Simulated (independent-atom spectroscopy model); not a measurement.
# X-ray reflectivity of MoS₂ / SiC

Simulated: specular X-ray reflectivity by Parratt recursion with Névot-Croce roughness and Henke factors; no beam divergence or background; θ is the grazing angle of incidence, not 2θ. Photon energy 6930.3 eV; layers from the top.

```
layer  density (g/cm³)  thickness (nm)  roughness of its top (nm)
 MoS₂             5.05            3.76                       0.69
  SiC             3.21       substrate                       0.94
```

```csv
θ (°),log₁₀ R
0.1,-0.02
0.15,-0.03
0.2,-0.04
0.25,-0.06
0.3,-0.14
0.35,-0.76
0.4,-1.06
0.45,-1.28
0.5,-1.47
0.55,-1.64
0.6,-1.80
0.65,-1.96
0.7,-2.11
0.75,-2.27
0.8,-2.42
0.85,-2.58
0.9,-2.73
0.95,-2.89
1,-3.06
1.05,-3.22
1.1,-3.39
1.15,-3.55
1.2,-3.72
1.25,-3.87
1.3,-4.02
1.35,-4.15
1.4,-4.26
1.45,-4.36
1.5,-4.45
1.55,-4.53
1.6,-4.61
1.65,-4.68
1.7,-4.75
1.75,-4.83
1.8,-4.91
1.85,-5.00
1.9,-5.09
1.95,-5.18
2,-5.28
2.05,-5.39
```

The reflectivity stays below one half from 0.35° on. Away from its ends the grid shows no minima deeper than 0.02 in log₁₀ R, and log₁₀ R is -5.4 at 2.05°.
